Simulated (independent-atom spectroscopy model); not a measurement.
X-ray reflectivity of InP / Rh / LiF / LiNbO₃ / SrTiO₃

Calculated: specular X-ray reflectivity by Parratt recursion with Névot-Croce roughness and Henke factors; no beam divergence or background; θ is the grazing angle of incidence, not 2θ. Photon energy 17479.3 eV; layers from the top.

| layer | density (g/cm³) | thickness (nm) | roughness of its top (nm) |
| --- | --- | --- | --- |
| InP | 4.1 | 8.43 | 0.33 |
| Rh | 11.6 | 13.6 | 0.81 |
| LiF | 2.33 | 48 | 0.28 |
| LiNbO₃ | 4.17 | 7.7 | 0.34 |
| SrTiO₃ | 5.12 | substrate | 0.69 |

```csv
θ (°),log₁₀ R
0.06,-0.01
0.07,-0.01
0.08,-0.01
0.09,-0.02
0.1,-0.02
0.11,-0.02
0.12,-0.03
0.13,-0.03
0.14,-0.04
0.15,-0.05
0.16,-0.06
0.17,-0.08
0.18,-0.10
0.19,-0.14
0.2,-0.19
0.21,-0.24
0.22,-0.31
0.23,-0.52
0.24,-0.83
0.25,-1.33
0.26,-2.69
0.27,-1.52
0.28,-1.39
0.29,-1.10
0.3,-1.16
0.31,-1.45
0.32,-1.52
0.33,-1.80
0.34,-2.62
0.35,-3.36
0.36,-2.69
0.37,-2.35
0.38,-2.45
0.39,-2.68
0.4,-2.61
0.41,-2.43
0.42,-2.31
0.43,-2.29
0.44,-2.27
0.45,-2.22
0.46,-2.31
0.47,-2.69
0.48,-3.04
0.49,-3.44
0.5,-3.68
0.51,-3.03
0.52,-3.01
0.53,-2.73
0.54,-2.54
0.55,-2.73
```

The reflectivity stays below one half from 0.22° on. Away from its ends the grid shows 4 minima deeper than 0.02 in log₁₀ R, and log₁₀ R is -2.7 at 0.55°. Above the critical angle this step would barely resolve the fastest fringes.
